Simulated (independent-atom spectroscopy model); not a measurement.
Ce₂CoSi₃: microprobe k-ratios

Material: Ce₂CoSi₃, density 5.891 g/cm³ (from a cell in the Crystallography Open Database). Simulated microprobe data: single-scattering Monte Carlo (8000 tracks, Dirac elastic cross sections, Joy-Luo stopping), k-ratios against notional pure-element standards, absorption on the way out, no fluorescence or Coster-Kronig feeding. H to Be give no line.

Input settings:

```yaml
task: "epma"
elements: ["Ce", "Co", "Si"]
counts: [2, 1, 3]
density: 5.891   # g/cm^3
beam_energy: 15.0   # keV
take_off_angle: 52.5   # deg
```

Beam 15 keV at normal incidence, take-off angle 52.5°.

```csv
line,mass share (%),k-ratio,k / mass fraction,escaping fraction,mean depth (nm)
Ce Lα,66.2,0.602,0.91,0.95,240
Co Kα,13.9,0.144,1.03,0.94,210
Si Kα,19.9,0.152,0.76,0.58,300
```

Run: 0.89 s of CPU time on 1 thread of Intel(R) Xeon(R) Processor @ 2.60GHz (shared host), peak memory 0.87 GiB. The time includes the standards where they had not yet been cached.
